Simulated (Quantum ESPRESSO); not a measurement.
# Computed records: Si$_{4}$Ge$_{2}$BN (made-up cell), Al$_{2}$InGaP$_{4}$ (made-up cell)

All values are calculated (Quantum ESPRESSO 7.5). Calculation on a made-up crystal cell, not a measurement, the moved input of one more run found from cubic fits through the family: the fits match the computed values on one interval only; periodic Kohn-Sham density functional theory in plane waves with PseudoDojo standard norm-conserving scalar-relativistic pseudopotentials, each functional with its own files (v0.5 for PBE, v0.4.1 for LDA and PBEsol), no spin polarisation, no spin-orbit coupling, atoms not relaxed, stress positive in tension, energies less a fixed whole-eV offset for each atom's element; levels are Kohn-Sham levels at fractions of this cell's reciprocal vectors, counted from the reference band (half the neutral cell's valence electrons, rounded up) at Gamma; error bars cover cutoff and k-mesh only, not smearing or the files; added strain carries the atoms with the cell, and shear is the tensor component; each bar is the largest change over components, and at least 0.002 eV, 0.002 eV per angstrom or 0.02 GPa; energies are for the whole cell, and the offsets were chosen from early runs and are not element reference energies.

Common to all runs: lattice type zincblende/diamond; functional pbe; scf tolerance 1e-07 eV; electrons removed 0; structure shown one run of the family, not the further run.

(1) Si$_{4}$Ge$_{2}$BN (made-up cell)

Reference structure:
```
Si4Ge2BN
1.0
      5.6976    -0.0125     0.0000
     -0.0125     5.6976     0.0000
      0.0000     0.0000     5.6976
B Si Ge N Si Ge Si
1 2 1 1 1 1 1
Direct
  -0.01089 -0.00996 0.01855
  -0.00706 0.49351 0.49937
  0.48103 -0.01557 0.50323
  0.49138 0.50469 -0.00688
  0.24724 0.23073 0.26274
  0.24633 0.78117 0.72343
  0.73855 0.24397 0.76929
  0.77876 0.74237 0.27747
```

* cutoff: 1143 eV
* fermi dirac smearing: 0.1 eV
* moved input: added strain, shear xy
* moved input in the structure shown: -0.0022
* further run stress xy: -1.5 GPa
* further run fx on site 3: 1.402 eV/Å
* further run fz on site 5: 0.146 eV/Å
* further run fy on site 2: -1.31 eV/Å
* k mesh: 6 x 6 x 6, shifted by half a step
* moved input of the further run: -0.0054
* interval low: -0.006087
* interval high: -0.004703
* energy against integrated force or stress: 0.0002891 eV
* error bar energy: 0.002 eV
* error bar stress: 0.02 GPa
* error bar force: 0.01001 eV/Å

Atoms:
| atoms element | atom site | atom energy offset (eV) |
| --- | --- | --- |
| B | 1 | -79 |
| Si | 2 | -115 |
| Si | 3 | -115 |
| Ge | 4 | -2430 |
| N | 5 | -283 |
| Si | 6 | -115 |
| Ge | 7 | -2430 |
| Si | 8 | -115 |

Family:
| moved input | stress xy (GPa) | fx on site 3 (eV/Å) | fz on site 5 (eV/Å) | fy on site 2 (eV/Å) |
| --- | --- | --- | --- | --- |
| -0.0174 | -2.53 | 1.597 | -0.032 | -1.159 |
| -0.0094 | -1.84 | 1.468 | 0.087 | -1.258 |
| -0.0022 | -1.22 | 1.349 | 0.194 | -1.353 |
| 0.004 | -0.69 | 1.249 | 0.286 | -1.436 |
| 0.0114 | -0.06 | 1.127 | 0.397 | -1.54 |
| 0.0205 | 0.72 | 0.978 | 0.534 | -1.673 |

(2) Al$_{2}$InGaP$_{4}$ (made-up cell)

Reference structure:
```
Al2InGaP4
1.0
      5.5568     0.0139     0.0057
      0.0139     5.6028     0.0504
      0.0057     0.0504     5.7449
Al Ga In P
2 1 1 4
Direct
  0.01478 0.01444 -0.00218
  -0.00797 0.50812 0.46210
  0.50352 0.01567 0.49424
  0.50818 0.49134 0.00720
  0.22670 0.26299 0.24776
  0.25070 0.75436 0.74027
  0.75071 0.26672 0.74130
  0.76192 0.75806 0.25493
```

- cutoff: 1088 eV
- fermi dirac smearing: 0.025 eV
- moved input: shift of site 1 along z
- moved input in the structure shown: -0.0334 Å
- further run fz on site 1: -0.053 eV/Å
- further run fy on site 5: -1.567 eV/Å
- further run fz on site 5: 0.162 eV/Å
- further run fx on site 5: 0.424 eV/Å
- k mesh: 4 x 4 x 4, shifted by half a step
- moved input of the further run: -0.1234 Å
- interval low: -0.1241 Å
- interval high: -0.1226 Å
- energy against integrated force or stress: 1.086e-05 eV
- error bar energy: 0.005718 eV
- error bar force: 0.002544 eV/Å

Atoms:
| atoms element | atom site | atom energy offset (eV) |
| --- | --- | --- |
| Al | 1 | -64 |
| Al | 2 | -64 |
| Ga | 3 | -2080 |
| In | 4 | -1808 |
| P | 5 | -189 |
| P | 6 | -189 |
| P | 7 | -189 |
| P | 8 | -189 |

Family:
| moved input (Å) | fz on site 1 (eV/Å) | fy on site 5 (eV/Å) | fz on site 5 (eV/Å) | fx on site 5 (eV/Å) |
| --- | --- | --- | --- | --- |
| -0.1529 | 0.212 | -1.626 | 0.088 | 0.378 |
| -0.0566 | -0.66 | -1.412 | 0.346 | 0.546 |
| -0.0334 | -0.873 | -1.35 | 0.414 | 0.593 |
| 0.0561 | -1.695 | -1.073 | 0.699 | 0.807 |
| 0.1529 | -2.573 | -0.698 | 1.036 | 1.094 |
| 0.1822 | -2.833 | -0.569 | 1.142 | 1.193 |
